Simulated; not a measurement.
YCo₃B₂:
```cif
data_B2Co3Y
_chemical_formula_sum 'Y1 Co3 B2'
_space_group_name_H-M_alt 'P6/mmm'
_space_group_IT_number 191
_space_group_name_Hall '-P 6 2'
_cell_length_a 5.01344
_cell_length_b 5.01344
_cell_length_c 3.00016
_cell_angle_alpha 90.000
_cell_angle_beta 90.000
_cell_angle_gamma 120.000
loop_
_atom_site_label
_atom_site_type_symbol
_atom_site_symmetry_multiplicity
_atom_site_Wyckoff_symbol
_atom_site_fract_x
_atom_site_fract_y
_atom_site_fract_z
_atom_site_occupancy
Y1 Y 1 a 0.00000 0.00000 0.00000 1
Co1 Co 3 g 0.50000 0.50000 0.50000 1
B1 B 2 c 0.33333 0.66667 0.00000 1
```

Relaxed at zero pressure with PBE (plane waves, PAW).

Task: The volume is lowered by 6 % and shape and atoms relax at that volume. What pressure results, and how do the axes share the change?

Result: 14.6 GPa; a -1.9 %, b -1.9 %, c -2.2 %; the energy rises by 28 meV/atom.

Task: Give the new structure.

Result: 
Space group P6/mmm (No. 191); a = b = 4.916 Å, c = 2.933 Å, α = β = 90.00°, γ = 120.00°

| atom | site | symmetry | x | y | z |
|---|---|---|---|---|---|
| Y | 1a | 6/mmm | 0.0000 | 0.0000 | 0.0000 |
| Co | 3g | mmm | 0.5000 | 0.5000 | 0.5000 |
| B | 2c | -6m2 | 0.3333 | 0.6667 | 0.0000 |

The phase is kept; no other phase was compared at this pressure.

The first step of the workflow began from a Materials Project structure, measured or hypothetical; the Crystallography Open Database files this formula in space group No. 191, but the cells were not matched. Its standing as an ambient phase is unchecked. The cell was relaxed with PBE under the symmetry of its start; of distortions, only those at the zone centre were tested. The workflow began spin-polarised and lost its moments.

Potentials: the later of the program's two PAW sets.
